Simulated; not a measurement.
CsH (Pm-3m) from a database of computed structures, relaxed with r2SCAN, was run under altered settings. All numbers are computed, without spin polarisation but where a row says otherwise.

```
CELL_PARAMETERS angstrom
3.81307 0.00000 0.00000
0.00000 3.81307 0.00000
0.00000 0.00000 3.81307
ATOMIC_POSITIONS crystal
Cs 0.00000 0.00000 0.00000
H 0.50000 0.50000 0.50000
```

The base run's other keys:
```yaml
kpoints:
  mp_grid: { grid: [4, 4, 4] }
hamiltonian:
  xc: pbesol
scf:
  occupations: { method: fixed }
  n_extra_bands: 4
```

It takes 6 iterations with 1045 plane waves at 420 eV and 10 k points, and leaves a mean stress of -0.86 GPa. The gap over this mesh is 2.460 eV. It ran on 4 threads of Arm Neoverse N1 (shared host).

Outcomes, with energy and stress as changes against the base:
```csv
setting,outcome,ΔF (meV/atom),Δ mean stress (GPa),gap on the mesh (eV),iterations,wall time
scf.occupations: methfessel_paxton 0.001,converged,0.0,0.00,2.460,5,0.6 s
scf.occupations: fermi_dirac 0.001,converged,0.0,0.00,2.460,6,0.62 s
basis.ecutwfc: 300,"converged, warned",+12.9,+0.02,2.458,6,0.53 s
"kpoints.mp_grid.grid: [3, 3, 3]",converged,-2.2,+0.06,3.852,6,0.52 s
scf.occupations: gaussian 0.5,converged,0.0,0.00,2.460,6,0.62 s
scf.occupations: cold 0.001,converged,0.0,0.00,2.460,5,0.59 s
scf.n_extra_bands: 24,converged,0.0,0.00,2.460,6,0.73 s
accuracy: high,converged,0.0,0.00,2.460,7,0.67 s
scf.mixing.ndim: 1,converged,0.0,0.00,2.460,15,0.77 s
scf.occupations: cold 0.05,converged,0.0,0.00,2.460,5,0.61 s
magnetization.initial_magnetization: 2.0,refused,–,–,–,–,0.18 s
scf.occupations: methfessel_paxton 1.5,converged,+42,-0.27,2.360,5,0.6 s
```
A dash marks a value that wasn't obtained or can't be compared. Stress is positive in compression. The base took 0.61 s.

- basis.ecutwfc: 300. 619 plane waves in place of 1045. The free energy moves by +12.9 meV an atom, the mean stress by +0.02 GPa and the gap on the mesh by -0.002 eV (to 2.458). The basis is too small: these are errors of the cutoff. Warned: cutoff below recommended.
- kpoints.mp_grid.grid: [3, 3, 3]. The free energy moves by -2.2 meV an atom, the mean stress by +0.06 GPa and the gap on the mesh by +1.392 eV (to 3.852). The gap changes mostly because other points are sampled; a mesh that misses a band edge overestimates it. The mesh is too coarse.
- magnetization.initial_magnetization: 2.0. It is rejected at once. Error: inconsistent input (scf.occupations.method, magnetization): a σ = 0 step fill (method: fixed, or a smearing width below the step floor) with no hard lock on the total moment puts the same N_el/2 bands in each spin channel, which gives a total moment of zero, but the starting moments sum to +2.0000 μB […]
- scf.occupations: methfessel_paxton 1.5. The free energy moves by +42 meV an atom, the mean stress by -0.27 GPa and the gap on the mesh by -0.100 eV (to 2.360). The term −TS is +177 meV an atom, of a sign that arises since this scheme's broadening is partly negative. 

Within 1 meV an atom, 0.1 GPa and 0.005 eV of the base stay: scf.occupations: methfessel_paxton 0.001; scf.occupations: fermi_dirac 0.001; scf.occupations: gaussian 0.5; scf.occupations: cold 0.001; scf.n_extra_bands: 24; accuracy: high; scf.mixing.ndim: 1; scf.occupations: cold 0.05.

Spin-orbit coupling is left out.
